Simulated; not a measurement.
Ga3NO3 (Ima2), relaxed with PBE (plane waves, PAW): a = 5.978 Å, b = 8.359 Å, c = 5.992 Å, α = β = γ = 90.00°.

```
Quantity                         Value
-------------------------------  -----
gap (eV)                          0.94
ΔH_f (eV/atom)                   -1.35
electron conductivity mass (mₑ)   0.19
```

Q: The same phase is relaxed and computed with PBEsol in the same code. What are the cell and these values now?

A: a = 5.904 Å, b = 8.269 Å, c = 5.919 Å, α = β = γ = 90.00°.

gap (eV): 1.05
ΔH_f (eV/atom): -1.46
electron conductivity mass (mₑ): 0.20

Typed or built starts, not in the databases checked: Ga3NO3, Ima2 (Pearson symbol oI28). All cells were relaxed under the symmetry of their starts (and spin orders); stability against distortions was not tested throughout. Spin–orbit coupling is left out wherever it is not named.

Potentials: the earlier of the program's two PAW sets. The files were generated under PBE; for other functionals the program regenerates the frozen cores, and for LDA and PBEsol the local potential too.

The program is a plane-wave DFT code.

Formation energies count from the lowest solids of the elements computed at the same level, not from gases.
